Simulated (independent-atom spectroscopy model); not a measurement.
# Angle-resolved photoemission from 4.7 nm CeO₂ on SiO₂

Simulated: angle-resolved photoelectron peak ratio of a uniform film on a substrate, with effective attenuation lengths from TPP-2M inelastic mean free paths (nominal band gaps) corrected for elastic scattering by the single-scattering albedo, Dirac-Hartree-Slater cross sections, magic-angle geometry in the dipole approximation. Angles are from the surface normal. Film CeO₂ (6.47 g/cm³) on SiO₂ (2.2 g/cm³), photon energy 1486.7 eV, peaks Ce 3d5/2 (film) and Si 2s (substrate).

Attenuation lengths: 0.999 nm for the film peak in the film, 1.90 nm for the substrate peak in the film and 3.46 nm in the substrate.

The ratio is R = R∞·[1 − exp(−d/(L_f cos θ))]/exp(−d/(L_s cos θ)), with L_f and L_s the first two lengths and R∞ = 9.225 the ratio of the bulk signals, which holds the third.

```csv
emission angle (°),film/substrate ratio
0,109
10,113
20,128
30,160
40,233
```
